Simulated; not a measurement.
BeTe (F-43m) at 4 levels of theory

One geometry, relaxed with PBE; plane waves with PAW potentials, scalar-relativistic. No spin polarisation. Gaps are the least over mesh and band path; pressure is positive in compression, and isn't given for hybrids.

```cif
data_structure
_symmetry_space_group_name_H-M 'P 1'
_symmetry_Int_Tables_number 1
_cell_length_a 4.0050
_cell_length_b 4.0050
_cell_length_c 4.0050
_cell_angle_alpha 119.999
_cell_angle_beta 119.999
_cell_angle_gamma 90.002
_cell_volume 45.43
loop_
_atom_site_label
_atom_site_type_symbol
_atom_site_fract_x
_atom_site_fract_y
_atom_site_fract_z
_atom_site_occupancy
Be1 Be 0.00000 0.00000 0.00000 1
Te1 Te 0.25000 0.75000 0.50000 1
```

```
 level  cutoff (eV)    k mesh  gap (eV)  pressure (GPa)
   PBE          420  10×10×10      2.03             0.0
r2SCAN          500  10×10×10      2.38            -0.2
 HSE06          420     6×6×6      2.70               -
   LDA          420  10×10×10      1.93            -3.3
```

Spin-orbit coupling matters for the bands of heavy elements and is left out.

The cell was reached from a generator's guess, though it ends in a space group that the Crystallography Open Database lists for this formula.

Wall time of the runs with 2 atoms in the input, where recorded: PBE cell relaxation, 30 s; LDA single point, 43 s; PBE single point, 45 s; r2SCAN single point, 60 s; HSE06 single point, 5.6 min. They ran on one thread of Arm Neoverse V1. The times give a sense of scale, and aren't a controlled comparison. The hosts were shared with other jobs. The program was a development build.
